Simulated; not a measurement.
A run. Input:

Input:
```yaml
crystal:
  lattice:
    - [0.0, 2.415388037, 2.415388037]
    - [2.415388037, 0.0, 2.415388037]
    - [2.415388037, 2.415388037, 0.0]
  atoms:
    - { symbol: Ca, position: [0.0, 0.0, 0.0] }
    - { symbol: O, position: [0.5, 0.5, 0.5] }
kpoints:
  mp_grid: { grid: [10, 10, 10] }
  band_path:
    path:
      - [[0.0, 0.0, 0.0], [0.5, 0.0, 0.5], [0.625, 0.25, 0.625]]  # Γ-X-U
      - [[0.375, 0.375, 0.75], [0.0, 0.0, 0.0], [0.5, 0.5, 0.5], [0.5, 0.25, 0.75], [0.5, 0.0, 0.5]]  # K-Γ-L-W-X
      - [VBM, CBM]
    npoints: 18
basis: { xc_grid: 2 }
hamiltonian:
  xc: pbe
  pseudopotentials: { kind: paw }
scf:
  n_extra_bands: 8
  convergence: { dr2_threshold: 0.0000000001 }
  occupations: { method: fixed }
checkpoint: { write: static.run }
output:
  forces: true
  stress: true
  eigenvalues: true
  cutoff_correction: 700 eV
  dos:
    e_range: [-15.0, 12.0]
    de: 0.05
    nscf_kmesh: { grid: [15, 15, 15] }
    projected: { site_lists: { cell: [Ca, O] } }
```

Output (shortened):

```
Pseudopotential: Ca, paw, valence charge 10
Pseudopotential: O, paw, valence charge 6
Functional definition: PBE
Crystal: 2 atoms, lattice volume = 28.183 Å³
Basis set: ecut = 420 eV, 537 PW (Γ), exchange–correlation on 48×48×48 points (8 copies of the dense FFT grid, shifted against one another)
Bands: 16, of which v1, the nominal top of the filled ones, is band 8 counted from 1 (7 counted from 0)
Symmetry: 48 space group operations
Space group: Fm-3m (ITA 225), of the structure as read, at distance tolerance 3.0e-5 Å
k-points: 47 of 1000
SCF iter   1: F=—  HF=-2387.722753 eV  |F-HF|=—  |Δ(HF+E_count)|=         —  Δρ=7.99e-4  dr2=1.24e-4  ethr=1.77e-3  ⟨swp⟩=4.9  Hψ=3972  notcnv=0  defer=139
preconditioner: auto → none
SCF iter   2: F=—  HF=-2387.722868 eV  |F-HF|=—  |Δ(HF+E_count)|=   1.15e-4  Δρ=1.34e-3  dr2=4.97e-4  ethr=7.75e-7  ⟨swp⟩=2.1  Hψ=1598  notcnv=0  defer=274
SCF iter   3: F=—  HF=-2387.722787 eV  |F-HF|=—  |Δ(HF+E_count)|=   8.14e-5  Δρ=4.72e-4  dr2=6.40e-5  ethr=7.75e-7  ⟨swp⟩=2.0  Hψ=857  notcnv=0  defer=173
SCF iter   4: F=—  HF=-2387.722845 eV  |F-HF|=—  |Δ(HF+E_count)|=   5.87e-5  Δρ=2.71e-4  dr2=2.02e-5  ethr=4.00e-7  ⟨swp⟩=2.0  Hψ=898  notcnv=0  defer=142
SCF iter   5: F=—  HF=-2387.722842 eV  |F-HF|=—  |Δ(HF+E_count)|=   3.43e-6  Δρ=1.39e-4  dr2=5.63e-6  ethr=1.26e-7  ⟨swp⟩=1.0  Hψ=652  notcnv=0  defer=100
SCF iter   6: F=—  HF=-2387.722843 eV  |F-HF|=—  |Δ(HF+E_count)|=   1.16e-6  Δρ=6.05e-5  dr2=1.09e-6  ethr=3.52e-8  ⟨swp⟩=1.0  Hψ=652  notcnv=0  defer=100
SCF iter   7: F=—  HF=-2387.722842 eV  |F-HF|=—  |Δ(HF+E_count)|=   1.34e-6  Δρ=2.12e-5  dr2=1.35e-7  ethr=6.78e-9  ⟨swp⟩=1.3  Hψ=682  notcnv=0  defer=100
SCF iter   8: F=—  HF=-2387.722842 eV  |F-HF|=—  |Δ(HF+E_count)|=   2.69e-8  Δρ=6.51e-6  dr2=1.28e-8  ethr=8.46e-10  ⟨swp⟩=1.4  Hψ=696  notcnv=0  defer=100
SCF iter  10: F=-2387.722842 eV  HF=-2387.722842 eV  |F-HF|=0.00e0  |Δ(HF+E_count)|=  5.00e-11  Δρ=1.76e-8  dr2=6.02e-14  ethr=1.00e-12  ⟨swp⟩=9.6  Hψ=4245  notcnv=0
SCF 1 converged in 10 iterations: F = -2387.722842 eV  dr2 = 6.02e-14
NSCF: frozen V_eff on 16 k-points
NSCF: frozen V_eff on 16 k-points
NSCF: frozen V_eff on 16 k-points
NSCF: frozen V_eff on 6 k-points
NSCF: frozen V_eff on 5 k-points
NSCF: frozen V_eff on 5 k-points
NSCF: frozen V_eff on 5 k-points
NSCF: frozen V_eff on 3 k-points
NSCF: frozen V_eff on 129 k-points
NSCF: frozen V_eff on 120 k-points
SCF converged after 10 iterations
Free energy (F): -2387.722842 eV
Harris-Foulkes:  -2387.722842 eV  (|F-HF|=0.00e0)
Internal energy: -2387.722842 eV  (E = F + TS)
E sigma→0 (E₀):  -2387.722842 eV
Estimated correction to a cutoff of 700 eV: -0.005651 eV
Fermi energy:    7.528262 eV
--- Per-component energies (eV) ---
  E_band       = -103.955849
  E_kinetic    = 455.687707
  E_local      = -899.504885  (includes V_loc(G=0)·N_el)
  E_nonlocal   = 111.440656
  E_hartree    = 298.298338
  E_xc         = -213.170372
  E_vxc        = -268.184407  (∫ρ·V_xc dr)
  E_paw        = -1016.248938  (= ΣΔE_a)
  E_vpaw       = -99.993978  (= ΣTr[D̂ρ^β])
  E_aug_tail   = 0.002388  (compensation charges beyond the density's cutoff)
  E_ewald      = -1124.227735
  E_smearing   =  0.000000  (= −TS)
  E_closure    = 0.000000  (closes the sum)
  Σ components = -2387.722842   (vs F -2387.722842, Δ=0.00e0)
  [band-id]    e_kinetic+e_local+e_nonlocal+2·e_hartree+e_vxc+e_vpaw+e_augmentation_tail = -103.955844   (vs E_band -103.955849, Δ=5.70e-6)
--- Forces (eV/Å), atoms counted from 1 ---
  atom   1  Ca     0.00000000     0.00000000     0.00000000
  atom   2  O      0.00000000     0.00000000     0.00000000
  max |Σ_I F_I| component: 0.0 eV/Å
--- Stress (GPa, compression-positive) ---
        0.003605       0.000000       0.000000
        0.000000       0.003605       0.000000
        0.000000       0.000000       0.003605
  P = ⅓ Tr σ = 0.0036 GPa (0.036 kbar)
--- Band table (eV; the first three rows and the last of 47) ---
  k-point 0: bands = ["-30.1739", "-10.9496", "-10.9496", "-10.9496", "-7.9594", "7.5283", "7.5283", "7.5283", "12.1360", "13.7276", "13.7276", "13.7276", "15.2017", "15.2017", "22.4323", "29.7318"]
  k-point 1: bands = ["-30.1649", "-11.0786", "-10.9545", "-10.9545", "-7.8237", "7.1725", "7.3944", "7.3944", "12.5912", "13.6929", "13.8944", "13.8944", "15.4346", "15.4346", "22.8229", "29.0192"]
  k-point 2: bands = ["-30.1411", "-11.3753", "-10.9674", "-10.9674", "-7.5085", "6.4146", "7.0721", "7.0721", "13.5558", "13.7854", "14.3550", "14.3550", "16.0395", "16.0395", "23.3860", "28.0648"]
  k-point 46: bands = ["-30.0490", "-11.3977", "-11.3296", "-11.2886", "-7.4003", "6.3515", "6.3690", "6.6140", "13.0236", "14.6037", "15.7956", "16.9661", "17.2901", "20.7600", "21.1511", "22.2867"]
```

Cost: roughly 10 core-seconds on shared cores.

The PBE relaxation kept the symmetry of its start.

Potentials: the later of the program's two PAW sets.

The program is a plane-wave DFT code.
